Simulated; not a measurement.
Computed with an electronic-structure code, DFT PBE, scalar-relativistic, plane waves, PAW.

Settings: cutoff 420 eV, Γ-centred mesh 12×12×12 on the computed 3-atom cell, Gaussian smearing of 0.10 eV; no spin polarisation.

Structure with the computed forces (eV/Å) in the last three columns:

```xyz
3
Lattice="-2.4338 2.4338 3.6510 2.4338 -2.4338 3.6510 2.4338 2.4338 -3.6510" Properties=species:S:1:pos:R:3:forces:R:3 pbc="T T T" pressure_GPa=119.44
Sr    0.0000    0.0000    0.0000    0.0000    0.0000    0.0000
Bi    0.0000    0.0000    2.7960    0.0000    0.0000  -98.0860
Bi    0.0000    0.0000    4.5060    0.0000    0.0000   98.0860
```

Stress tensor (GPa, compression positive):

```
  2.45   0.00   0.00
  0.00   2.45   0.00
  0.00   0.00 353.41
```

Spin–orbit coupling is left out, which can shift energies with elements as heavy as these. Some atoms are far too close here, so the PAW spheres overlap strongly and the numbers are rough.

Time and hardware: the PBE single point behind this (3 atoms in its input) needed 54 s on one thread (processor not recorded). Launch command: `dft run input.yaml --threads 1 --pin off --max-ram 1331MiB --backend cpu --events-out ev --progress --plain --runs-dir out`. The program was a development build.
